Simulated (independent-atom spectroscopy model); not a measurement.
# TiI₄: calculated X-ray and electron spectroscopy data

Density 5.041 g/cm³ (from a cell in the Crystallography Open Database); formula mass 556 g/mol; mass fractions Ti 8.6 %, I 91.4 %.

**Core-loss edges.** Calculated core-loss signals from Born partial cross sections, each subshell integrated from its own tabulated edge; fine structure, white lines and giant resonances are missing. Listed are K, p, d and f edges from 35 to 3200 eV; where a pair is split by more than 0.35 of the window only the lower edge is given, and overlap of windows is ignored.

Conditions: 300 keV beam, collection semi-angle 10 mrad, window 50 eV.

| edge (eV) | assignment | relative intensity | cross section (b) |
| --- | --- | --- | --- |
| 49 | I N4,5 | 100.0 | 464000 |
| 123 | I N2,3 | 1.8 | 8320 |
| 454 | Ti L2,3 | 0.19 | 3430 |
| 619 | I M4,5 | 1.1 | 5070 |
| 875 | I M3 | 0.052 | 243 |

**Electron mean free paths.** Calculated: TPP-2M for λ, Dirac partial waves of free atoms for elastic scattering, and the effective attenuation length L = λ(1 − 0.738 ω), ω being the single-scattering albedo. The TPP-2M gap parameter is set to 0, which shortens the paths if the solid is an insulator. Both formulas are extrapolated above 2 keV.

TPP-2M valence count per formula unit: 32; free-electron plasmon energy 15.5 eV.

```tsv
energy (eV)	inelastic λ (nm)	elastic (nm)	transport (nm)	albedo	attenuation length (nm)
100	0.536	0.781	1.39	0.279	0.426
137	0.611	0.764	1.61	0.275	0.487
200	0.745	0.734	1.93	0.279	0.591
268	0.887	0.782	2.24	0.284	0.701
1000	2.25	1.36	6.98	0.244	1.84
1200	2.59	1.50	8.66	0.230	2.15
3000	5.37	2.44	27.9	0.161	4.73
8000	12.2	4.39	116	0.095	11.3
```

**X-ray optical constants.** With n = 1 − δ + iβ, δ and β are computed by summing Henke factors over the formula unit; they are rough near edges. The attenuation length counts photoabsorption alone, and no critical angle is given where β exceeds 0.3 δ.

| hν (eV) | δ | β | attenuation length (μm) | critical angle (°) |
| --- | --- | --- | --- | --- |
| 67.2 | -7.256e-03 | 2.786e-02 | 0.0527 | – |
| 91.84 | 1.594e-02 | 5.579e-02 | 0.0193 | – |
| 101 | 2.933e-02 | 4.795e-02 | 0.0204 | – |
| 277 | 4.038e-03 | 1.335e-03 | 0.267 | – |
| 341 | 2.733e-03 | 1.012e-03 | 0.286 | – |
| 524.9 | 9.511e-04 | 5.249e-04 | 0.358 | – |
| 2984.3 | 8.965e-05 | 1.202e-05 | 2.75 | 0.767 |
| 6403.8 | 2.081e-05 | 3.952e-06 | 3.90 | 0.370 |
| 6930 | 1.804e-05 | 2.971e-06 | 4.79 | 0.344 |
| 8047.8 | 1.358e-05 | 1.722e-06 | 7.12 | 0.299 |
| 17479.3 | 2.869e-06 | 9.563e-08 | 59.0 | 0.137 |

The total electron density is 1.28 per Å³.

**Photoelectron survey.** Simulated without chemical shifts from Dirac-Slater cross sections, dipole angular factors and TPP-2M paths; analyser transmission is flat. The TPP-2M gap parameter is set to 0, which shortens the paths if the solid is an insulator. Listed are full shells bound by more than 14 eV, with kinetic energy above 150 eV and area above 1 % of the strongest (a doublet is listed only if both partners pass the cuts on binding and kinetic energy, and then whole if its stronger partner passes 1 %); Auger lines and the 2s levels of N, O and F are left out, and shallow levels are bands in real solids.

Conditions: photon energy 1486.7 eV, 90° between source and analyser.

Peaks as binding energy (eV) (assignment, relative intensity): 32.6 (Ti 3p, 1.6), 48.9 (I 4d5/2, 18.8), 50.6 (I 4d3/2, 13.1), 58.7 (Ti 3s, 1.0), 123.0 (I 4p, 26.6), 186.0 (I 4s, 7.7), 453.8 (Ti 2p3/2, 7.8), 460.2 (Ti 2p1/2, 4.0), 560.9 (Ti 2s, 5.1), 619.3 (I 3d5/2, 100.0), 630.8 (I 3d3/2, 68.4), 875.0 (I 3p3/2, 45.2), 931.0 (I 3p1/2, 19.9), 1072.0 (I 3s, 12.7).
